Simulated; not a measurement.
Unnamed-code input:

Unnamed-code input:
```yaml
crystal:
  lattice:
    - [0.0, 2.9813200709, 2.9813200709]
    - [2.9813200709, 0.0, 2.9813200709]
    - [2.9813200709, 2.9813200709, 0.0]
  atoms:
    - { symbol: V, position: [0.25, 0.25, 0.25] }
    - { symbol: V, position: [0.75, 0.75, 0.75] }
    - { symbol: V, position: [0.5, 0.5, 0.5] }
    - { symbol: Os, position: [0.0, 0.0, 0.0] }
kpoints:
  mp_grid: { grid: [12, 12, 12] }
hamiltonian:
  xc: r2scan
  pseudopotentials: { kind: paw }
scf:
  occupations: { method: gaussian, width: 0.1 }
relax:
  f_tol: 0.01
  max_steps: 60
  cell: { stress_tol: 0.015 }
output: { eigenvalues: true }
```

Output (shortened):

```
Relaxation: its limit of steps is 60 (relax.max_steps)
Pseudopotentials: kind: paw
Pseudopotential: V, paw, valence charge 13
Pseudopotential: Os, paw, valence charge 16
Functional definition: r2SCAN
Crystal: 4 atoms, lattice volume = 52.998 Å³
Basis set: ecut = 500 eV, 1363 PW (Γ), exchange–correlation on 128×128×128 points (64 copies of the dense FFT grid, shifted against one another)
Bands: 33, of which v1, the nominal top of the filled ones, is band 28 counted from 1 (27 counted from 0)
Symmetry: 48 space group operations
Space group: Fm-3m (ITA 225), of the structure as read, at distance tolerance 3.8e-5 Å
k-points: 72 of 1728
PAW frozen core: V, regenerated for the run's functional
PAW frozen core: Os, regenerated for the run's functional
Initial wavefunctions: pseudopotential atomic-orbital guess
Eigensolver: davidson
Functional: x = r2scan, c = r2scan; τ floored in thin density (d = 2e-4 eV/Å³)
all-band conjugate gradients solve this SCF's bands
SCF 1 converged in 9 iterations: F = -20150.494371 eV  dr2 = 1.21e-8
relax step   1: F+E_penalty+E_count = -20150.49437111 eV  Δ(F+E_penalty+E_count) = +0.000e0 eV  max|allowed force component| = 2.313e-17 eV/Å  Δτ_max = 0.0000 Å  P = -0.110 GPa  Ω = 52.998 Å³  (9 SCF iters, dr2 threshold 1.00e-7 eV, accepted)
density extrapolation: transplant  |δρ|_rms = 5.319e-2 e/Å³  SAD shift = 9.544e-4 e/Å³
Crystal: 4 atoms, lattice volume = 52.964 Å³
Initial density: handed on by an earlier stage of this run
Initial wavefunctions: those handed on with the density
SCF 2 converged in 5 iterations: F = -20150.494393 eV  dr2 = 1.84e-8
relax step   2: F+E_penalty+E_count = -20150.49439295 eV  Δ(F+E_penalty+E_count) = -2.184e-5 eV  max|allowed force component| = 1.839e-16 eV/Å  Δτ_max = 0.0000 Å  P = +0.057 GPa  Ω = 52.964 Å³  energy of the carried Pulay correction = +1.623e-5 eV  (5 SCF …
density extrapolation: transplant  |δρ|_rms = 5.320e-2 e/Å³  SAD shift = 3.257e-4 e/Å³
Crystal: 4 atoms, lattice volume = 52.975 Å³
SCF 3 converged in 4 iterations: F = -20150.494389 eV  dr2 = 3.03e-9
relax step   3: F+E_penalty+E_count = -20150.49438945 eV  Δ(F+E_penalty+E_count) = +3.500e-6 eV  max|allowed force component| = 2.244e-16 eV/Å  Δτ_max = 0.0000 Å  P =  0.000 GPa  Ω = 52.975 Å³  energy of the carried Pulay correction = +1.069e-5 eV  (4 SCF …
Crystal: 4 atoms, lattice volume = 52.975 Å³
Initial wavefunctions: pseudopotential atomic-orbital guess (no wavefunctions were taken with the density)
SCF 4 converged in 6 iterations: F = -20150.494380 eV  dr2 = 1.48e-12
relax step   4: F+E_penalty+E_count = -20150.49437951 eV  Δ(F+E_penalty+E_count) = +9.938e-6 eV  max|allowed force component| = 2.082e-16 eV/Å  Δτ_max = 0.0000 Å  P =  0.000 GPa  Ω = 52.975 Å³  stress off target by 2.92e-4 GPa  SCF on the basis re-selected at …
SCF converged after 6 iterations
Free energy (F): -20150.494380 eV
Harris-Foulkes:  -20150.494380 eV  (|F-HF|=3.64e-12)
Internal energy: -20150.485156 eV  (E = F + TS)
E sigma→0 (E₀):  -20150.489768 eV
Entropy (-TS):   -0.009224 eV (-2.306 meV/atom)
Fermi energy:    19.540476 eV
--- Per-component energies (eV) ---
  E_band       = -550.746973
  E_kinetic    = 1572.545878
  E_local      = -3395.713235  (includes V_loc(G=0)·N_el)
  E_nonlocal   = -140.116217
  E_hartree    = 1527.808197
  E_xc         = -634.474907
  E_vxc        = -869.503767  (∫ρ·V_xc dr)
  E_paw        = -12401.938023  (= ΣΔE_a)
  E_vpaw       = -829.028489  (= ΣTr[D̂ρ^β])
  E_aug_tail   = 0.000329  (compensation charges beyond the density's cutoff)
  E_vtau       = 55.452145  (kinetic-family band-sum trace: ∫τ·v_τ [+ j·A + Jᵃ·Aᵃ] dr)
  E_ewald      = -6677.414821
  E_core_change = -1.182356  (= ΣΔE_core)
  E_smearing   = -0.009224  (= −TS)
  E_closure    = 0.000000  (closes the sum)
  Σ components = -20150.494380   (vs F -20150.494380, Δ=0.00e0)
--- Forces (eV/Å), atoms counted from 1 ---
  atom   1  V      0.00000000     0.00000000     0.00000000
  atom   2  V      0.00000000     0.00000000     0.00000000
  atom   3  V      0.00000000     0.00000000     0.00000000
  atom   4  Os     0.00000000     0.00000000     0.00000000
  max |Σ_I F_I| component: 3.70e-17 eV/Å
--- Stress (GPa, compression-positive) ---
       -0.000292       0.000000       0.000000
        0.000000      -0.000292       0.000000
        0.000000       0.000000      -0.000292
  P = ⅓ Tr σ = -0.0003 GPa (-0.003 kbar)
  The stress holds the Pulay correction. Without it, at fixed plane waves, as pw.x and ABINIT print it: P = -0.0774 GPa
  The stress includes an estimate of the error left by incomplete SCF convergence (largest component  0.0000 GPa …
--- Band table (eV; the first three rows and the last of 72) ---
  k-point 0: bands = ["-68.5288", "-47.1338", "-47.0423", "-46.6692", "-27.3398", "-27.3398", "-27.3398", "-19.8675", "-19.8675", "-19.8675", "-19.8425", "-19.8425", "-19.8425", "-19.3018", "-19.3018", "-19.3018", "11.0503", "14.7365", "14.7365", "16.1155", …
  k-point 1: bands = ["-68.5288", "-47.1313", "-47.0432", "-46.6710", "-27.3401", "-27.3401", "-27.3398", "-19.9030", "-19.8830", "-19.8830", "-19.8281", "-19.8281", "-19.7998", "-19.3097", "-19.3004", "-19.3004", "11.1686", "14.8007", "14.8007", "16.0486", …
  k-point 2: bands = ["-68.5287", "-47.1241", "-47.0459", "-46.6759", "-27.3409", "-27.3409", "-27.3396", "-19.9295", "-19.9057", "-19.9057", "-19.8082", "-19.8082", "-19.7585", "-19.3264", "-19.2964", "-19.2964", "11.5137", "14.9853", "14.9853", "15.9078", …
  k-point 71: bands = ["-68.5285", "-47.0697", "-47.0697", "-46.7095", "-27.3498", "-27.3411", "-27.3411", "-20.0825", "-19.9017", "-19.9017", "-19.8615", "-19.6907", "-19.6889", "-19.3196", "-19.3196", "-19.2561", "14.7236", "14.8336", "15.0704", "15.0704", …
  band table: 33 of 33 bands, residual norms ≤ 1.0e-3 eV
--- Relaxed structure (3 steps of the walk, 3 accepted, 1 SCFs on fresh bases) ---
  F+E_penalty+E_count = -20150.49437951 eV   max|allowed force component| = 2.082e-16 eV/Å   (the final SCF, on the basis selected at the relaxed cell)
to start a new deck from the relaxed geometry:
  cell:  # Å, volume = 52.9753 Å³
    - [0.0, 2.980903621741118, 2.980903621741118]
    - [2.980903621741118, 0.0, 2.980903621741118]
    - [2.980903621741118, 2.980903621741118, 0.0]
  atoms:
    - { symbol: V, position: [0.24999999999999997, 0.24999999999999997, 0.24999999999999997] }
    - { symbol: V, position: [0.7499999999999999, 0.7499999999999999, 0.7499999999999999] }
    - { symbol: V, position: [0.49999999999999994, 0.49999999999999994, 0.49999999999999994] }
    - { symbol: Os, position: [0.0, 0.0, 0.0] }
```

Cost: roughly 50 core-seconds on shared cores.

The first step of the workflow began from a Materials Project structure, measured or hypothetical; the Crystallography Open Database copy checked does not list it. With V and Os taken as one species the cell has the higher symmetry Im-3m, so it may be an ordered model of a mixed-site phase. Its standing as an ambient phase is unchecked. The r²SCAN relaxation kept the symmetry of its start; its stability against distortions is not shown here. The run is not spin-polarised. Scalar-relativistic: spin–orbit coupling is off unless named, which matters more the heavier the elements.

Potentials: the later of the program's two PAW sets.

The unnamed code is a plane-wave DFT program.
